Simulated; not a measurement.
AlP (NiAs type, P6_3/mmc) at seven volumes, PBE in a plane-wave PAW code, shape and atoms relaxed at each. One row is withheld.

```
V (Å³/atom)  P (GPa)
-----------  -------
14.785         11.91
15.272          7.30
15.760          3.37
16.247          0.00
16.734         -2.88
17.222             ?
17.709         -7.41
```

Problem. Fit the shown pressures and predict the withheld one.

Solution. P = (3/2)B₀(x^(7/2) − x^(5/2))[1 + (3/4)(B′ − 4)(x − 1)] with x = (V₀/V)^(2/3). Least squares on the six rows gives V₀ = 16.247 Å³/atom, B₀ = 103 GPa, B′ = 4.25. At V = 17.222, x = 0.9619 and P = -5.30 GPa. The run itself gave -5.33 GPa.

AlP is known to take this structure under high pressure. The cell used here was generated by putting the elements on the sites of the structure type; neither database checked (COD, Materials Project) lists it. It is not the phase usual at ambient conditions (space group No. 216). Symmetry was held in the PBE relaxation; phonons on a q-mesh show no instability.

Potentials: the later of the program's two PAW sets.
